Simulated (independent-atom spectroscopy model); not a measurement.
**X-ray reflectivity of GaAs / SiC**

Calculated: specular X-ray reflectivity by Parratt recursion with Névot-Croce roughness and Henke factors; no beam divergence or background; θ is the grazing angle of incidence, not 2θ. Photon energy 8047.8 eV; layers from the top.

```
layer  density (g/cm³)  thickness (nm)  roughness of its top (nm)
 GaAs             4.94            24.3                        0.3
  SiC             3.21       substrate                       0.74
```

(θ (°), log₁₀ R): (0.090, -0.01), (0.130, -0.01), (0.170, -0.02), (0.210, -0.03), (0.250, -0.04), (0.290, -0.14), (0.330, -0.80), (0.370, -1.23), (0.410, -1.29), (0.450, -1.81), (0.490, -2.02), (0.530, -1.92), (0.570, -2.12), (0.610, -2.53), (0.650, -2.56), (0.690, -2.47), (0.730, -2.63), (0.770, -2.96), (0.810, -3.02), (0.850, -2.92), (0.890, -3.01), (0.930, -3.27), (0.970, -3.41), (1.010, -3.31), (1.050, -3.33), (1.090, -3.52), (1.130, -3.71), (1.170, -3.67), (1.210, -3.63), (1.250, -3.74), (1.290, -3.93), (1.330, -3.98), (1.370, -3.92), (1.410, -3.97), (1.450, -4.12), (1.490, -4.23), (1.530, -4.21), (1.570, -4.20), (1.610, -4.30), (1.650, -4.43), (1.690, -4.46), (1.730, -4.44), (1.770, -4.49), (1.810, -4.60), (1.850, -4.67), (1.890, -4.68), (1.930, -4.69), (1.970, -4.77), (2.010, -4.86), (2.050, -4.89)

The reflectivity stays below one half from 0.33° on. Away from its ends the grid shows 7 minima deeper than 0.02 in log₁₀ R, and log₁₀ R is -4.9 at 2.05°.
